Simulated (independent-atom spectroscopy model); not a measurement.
TbRe₂: ion backscattering

Material: TbRe₂, density 15.735 g/cm³ (from a DFT-relaxed cell). Simulated ion backscattering from a thin film (Rutherford cross sections with L'Ecuyer screening, mean atomic weights, no energy loss or resonances); ideal resolution, and atoms about as light as the ion give no peak.

Input settings:

```yaml
task: "rbs"
elements: ["Tb", "Re"]
counts: [1, 2]
density: 15.735   # g/cm^3
ion: "He"
ion_energy: 2.3   # MeV
scattering_angle: 150   # deg
```

Conditions: 2.3 MeV ⁴He ions, scattering angle 150°.

```csv
energy (keV),assignment,relative intensity,kinematic factor,cross section (b/sr)
2094,Tb,37.6,0.9103,4.70
2123,Re,100.0,0.9229,6.24
```

Problem. How do the shares of the listed intensity compare with the atomic fractions?

Solution. Re: 72.7 % of the intensity, 66.7 % of the atoms; Tb: 27.3 % of the intensity, 33.3 % of the atoms. The Rutherford cross section grows roughly as Z².
